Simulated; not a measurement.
Molecular dynamics on a 1×1×1 supercell (4 atoms) of CuTlO₂ (ordering on zincblende), relaxed with r2SCAN. Forces come from PBE in a plane-wave code: a Nosé-Hoover thermostat at fixed volume, 1000 K, steps of 3 fs. Computed, non-magnetic; the trajectory is short and the cell small, so nothing here is a converged average. The structure comes from a prototype and may be hypothetical.

```yaml
crystal:
  lattice:
    - [1.7204907503, 0.9933257978, 5.6645198955]
    - [-1.7204907503, 0.9933257978, 5.6645198955]
    - [0.0, -1.9866515956, 5.6645198955]
  atoms:
    - { symbol: Cu, position: [1.0079880049, 0.0079880049, 0.0079880049] }
    - { symbol: Tl, position: [0.4939230893, 0.4939230893, 0.4939230893] }
    - { symbol: O, position: [0.3618097096, 0.3618097096, 0.3618097096] }
    - { symbol: O, position: [0.8862791962, 0.8862791962, 0.8862791962] }
kpoints:
  mp_grid: { grid: [4, 4, 4] }
hamiltonian:
  xc: pbe
scf:
  occupations: { method: fermi_dirac, width: 0.086 }
md:
  ensemble: nvt_nose_hoover
  temperature: 1000
  timestep: 3.0
  n_steps: 20
  initial_velocities: maxwell_boltzmann
  seed: 4440
```

Run as `dft run input.yaml --threads 4 --pin off --max-ram 3686MiB --backend cpu --events-out ev --progress --plain --runs-dir out`. It took 22 s on 4 threads of Arm Neoverse V1, on a shared host; peak host memory 0.44 GiB.

Task: How do temperature and energy develop?

Result: The temperature goes from 1000 K to 409 K in 60 fs. The thermostat hasn't had time to restore it. The atoms start on their lattice sites with kinetic energy alone, so much of it first passes into potential energy. 
```
step  t (fs)  T (K)  free energy F from step 0 (meV/atom)  kinetic energy (meV/atom)  largest force (eV/Å)
   0       0   1000                                   0.0                       96.9                  0.28
   1       3    964                                   3.5                       93.5                  0.47
   2       6    896                                  10.1                       86.9                  0.75
   3       9    806                                  19.0                       78.1                  1.05
   4      12    707                                  28.8                       68.5                  1.34
   5      15    619                                  37.5                       60.0                  1.55
   6      18    560                                  43.4                       54.3                  1.66
   7      21    540                                  45.4                       52.4                  1.64
   8      24    559                                  43.7                       54.2                  1.50
   9      27    602                                  39.7                       58.3                  1.26
  10      30    651                                  35.1                       63.1                  0.98
  11      33    690                                  31.6                       66.9                  0.86
  12      36    709                                  30.2                       68.8                  0.83
  13      39    705                                  31.1                       68.3                  0.86
  14      42    678                                  34.3                       65.7                  0.91
  15      45    636                                  39.0                       61.6                  0.97
  16      48    584                                  44.5                       56.6                  1.01
  17      51    531                                  50.3                       51.5                  1.04
  18      54    481                                  55.6                       46.7                  1.05
  19      57    440                                  60.2                       42.7                  1.05
  20      60    409                                  63.7                       39.7                  1.03
```

Positions (Å) and forces (eV/Å) at step 20:
```
Cu   1.700   0.754   6.001     0.161  -0.050  -0.975
Tl   0.006   0.103   8.330    -0.367  -0.420   0.869
O    0.135  -0.342   6.073    -0.173   0.132   0.539
O   -0.127  -0.027  15.151     0.378   0.337  -0.434
```
